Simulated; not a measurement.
CsSnBr3 (cubic perovskite)

```
CELL_PARAMETERS angstrom
      5.82884     0.00000     0.00000
      0.00000     5.82884     0.00000
      0.00000     0.00000     5.82884
ATOMIC_POSITIONS crystal
  Cs 0.00000 0.00000 0.00000
  Sn 0.50000 0.50000 0.50000
  Br 0.00000 0.50000 0.50000
  Br 0.50000 0.50000 0.00000
  Br 0.50000 0.00000 0.50000
```

In each cell atom 2 (Sn, nearest neighbour Br at 2.914 Å; its periodic images, 5.8 Å or more away, move with it) moves by s·(-1.000, 0.000, 0.000) (towards the nearest neighbour), the rest being held.

All values below come from r2SCAN (plane waves to 500 eV, PAW, scalar-relativistic). k mesh 5×5×5 (Γ-centred), Fermi-Dirac smearing 0.05 eV. E stands for the smeared free energy. On this mesh the relaxed cell isn't quite at rest: it carries a pressure of -0.1 GPa (compression positive) at the zero of the scan. The mesh also misses the R point, where the band edges lie, so the curvature may not be converged with k-points. The cubic perovskite is a known phase of CsSnBr3, seen around room temperature and above; the cell here is a computed one. CsSnBr3 was relaxed with its symmetry unable to fall. The zero of ΔE is the undisplaced structure.

| s (Å) | ΔE (meV/cell) |
|---|---|
| -0.290 | 67.3 |
| -0.232 | 34.5 |
| -0.174 | withheld |
| -0.116 | 5.7 |
| -0.058 | 1.2 |
| 0.000 | 0.0 |
| 0.058 | 1.2 |
| 0.116 | 5.7 |
| 0.174 | withheld |
| 0.232 | 34.5 |
| 0.290 | 67.3 |

Question: Fit an even polynomial form (powers 2, 4) to the given rows and predict ΔE at s = -0.174.

Answer: Least squares on the 9 given rows: ΔE = (355.8)·s² + (5287)·s⁴, in meV/cell with s in Å; root-mean-square residual 0.04 meV/cell. At -0.174 the fit gives 15.6 meV/cell; the calculation gives 15.6 meV/cell, the same to the digits shown. The quadratic term alone would give 10.8 meV/cell.

(A displaced cell: forces are minus the slopes of the energy, force constants its curvatures, and phonons follow from these.)
